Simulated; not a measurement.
NaB: energy from the work of forces and stress

```yaml
crystal:
  lattice:
    - [0.00000, 2.68387, 2.68387]
    - [2.68387, 0.00000, 2.68387]
    - [2.68387, 2.68387, 0.00000]
  atoms:
    - { symbol: Na, position: [0.00000, 0.00000, 0.00000] }
    - { symbol: B, position: [0.50000, 0.50000, 0.50000] }
```

Level of theory: DFT PBE, scalar-relativistic, plane waves, PAW.

Settings: cutoff 420 eV, Γ-centred mesh 14×14×14 on the computed 2-atom cell, Gaussian smearing of 0.10 eV; no spin polarisation.

At the start the stress (GPa, compression positive, xx yy zz yz xz xy) is 0.13 0.13 0.13 0.00 0.00 0.00 and all forces are under 0.005 eV/Å. Each variant moves atoms by u and then strains the cell by ε, so an atom ends at (r + u)(1 + ε); shears are tensor components, each standing twice in ε. The starting volume is 38.66 Å³.

Variant 1: strain (xx yy zz yz xz xy, %) -2.74 -2.74 -2.74 0.00 0.00 0.00. There the stress is 2.76 2.76 2.76 0.00 0.00 0.00 GPa.

Variant 2: strain (xx yy zz yz xz xy, %) 2.00 2.00 2.00 0.00 0.00 0.00. There the stress is -1.25 -1.25 -1.25 0.00 0.00 0.00 GPa.

Variant 3: strain (xx yy zz yz xz xy, %) -3.84 -3.84 -3.84 0.00 0.00 0.00. There the stress is 4.12 4.12 4.12 0.00 0.00 0.00 GPa.

Variant 4: strain (xx yy zz yz xz xy, %) -1.22 -1.22 -1.22 0.00 0.00 0.00. There the stress is 1.18 1.18 1.18 0.00 0.00 0.00 GPa.

Task: Estimate each change of free energy from forces and stresses by the trapezoid rule along the path (r + tu)(1 + tε), t from 0 to 1, and compare with the computed change.

Result: The derivative of the energy along the path is −F·u(1 + tε) for the atoms and −V σ(1 + tε)⁻¹ : ε for the cell, with F, σ and V taken at t (σ positive in compression; 1 eV/Å³ = 160.2 GPa). Averaging t = 0 and t = 1 gives, in meV per atom:
| variant | work on atoms | work on cell | sum | computed |
| --- | --- | --- | --- | --- |
| 1 | 0.0 | 13.6 | 13.6 | 13.1 |
| 2 | 0.0 | 4.3 | 4.3 | 4.4 |
| 3 | 0.0 | 27.4 | 27.4 | 25.8 |
| 4 | 0.0 | 2.8 | 2.8 | 2.8 |

The rule is exact for a quadratic energy surface and overshoots a term ct³ by c/2, so the difference between the last two columns measures the net anharmonic part along the path (terms of opposite sign can cancel, and the finite basis adds a little): 2 to 6 % here.

Timing: 5 timed runs behind this (PBE single point; inputs of 2 atoms) took 1.1 to 1.6 s of wall time each (median 1.3 s), on one thread (processor not recorded). The program was a development build.
